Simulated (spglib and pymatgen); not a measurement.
KZnF3 structure problem

Space group Pm-3m (No. 221); a = b = c = 4.047 Å, α = β = γ = 90.00°

```json
[
 {"atom": "K", "site": "1a", "symmetry": "m-3m", "x": "0.0000", "y": "0.0000", "z": "0.0000"},
 {"atom": "Zn", "site": "1b", "symmetry": "m-3m", "x": "0.5000", "y": "0.5000", "z": "0.5000"},
 {"atom": "F", "site": "3c", "symmetry": "4/mm.m", "x": "0.0000", "y": "0.5000", "z": "0.5000"}
]
```

Question: With the formal charges K +1, Zn +2, F -1, give the electrostatic site potentials and the Ewald energy per formula unit.

Answer: Ewald energy -44.04 eV per KZnF3 (-4249 kJ/mol). Potentials: K (1a) -9.58 V, Zn (1b) -22.02 V, F (3c) 11.48 V (zero of potential: the cell average). This is the point-charge term alone, without repulsion, polarisation or covalency.

The structure is the DFT-relaxed one (GGA, GGA+U or r2SCAN) of Materials Project entry mp-5878. Analysis: spglib and pymatgen, 0.01 Å.
